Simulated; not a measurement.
Input and command of a calculation (plane waves; scalar-relativistic PAW potentials unless the input names others):

```yaml
crystal:
  lattice:
    - [5.3993782782, 0.0, 0.0]
    - [0.0, 5.4011922969, 0.0]
    - [0.0, 0.0, 7.6810322254]
  atoms:
    - { symbol: Al, position: [0.2445459167, 0.2554841452, 0.0] }
    - { symbol: Al, position: [0.2445459167, 0.7445158548, 0.0] }
    - { symbol: Al, position: [0.7554540833, 0.2554841452, 0.0] }
    - { symbol: Al, position: [0.7554540833, 0.7445158548, 0.0] }
    - { symbol: Tl, position: [0.5, 0.0, 0.2995322253] }
    - { symbol: Tl, position: [0.5, 0.0, 0.7004677747] }
basis:
  ecutwfc: 420
kpoints:
  mp_grid: { grid: [8, 8, 6] }
hamiltonian:
  xc: pbe
  pseudopotentials: { kind: nc }
scf:
  occupations: { method: gaussian, width: 0.1 }
  max_iter: 100
output:
  forces: true
  eigenvalues: true
  stress: true
magnetization:
  spin_polarized: true
  spin_orbit: true
```

```bash
dft run input.yaml --threads 1 --pin off --max-ram 2560MiB --backend cpu --events-out ev --progress --plain --runs-dir out
```

Q: Will this input run?

A: The program refuses it, because of spin-orbit coupling on scalar files and without noncollinear: true (magnetization: not typed → {"spin_polarized": true, "spin_orbit": true}; hamiltonian.pseudopotentials: not typed → {"kind": "nc"}). Without those keys it is accepted.

Abridged log:
```
Error: 2 input errors — fix all and re-run
  1. inconsistent input (magnetization.spin_orbit, magnetization.noncollinear): true requires noncollinear: true — spin–orbit coupling acts on 2-spinor wavefunctions; set both flags
  2. inconsistent input (magnetization.spin_orbit, hamiltonian.pseudopotentials.kind): true requires a fully-relativistic hamiltonian.pseudopotentials.kind (nc_fr or paw_fr), or kind: all_electron without datasets and paw, which then solves Dirac's equation on LAPW. paw_fr resolves this project's PAW files (source: dft) by j as it reads them
```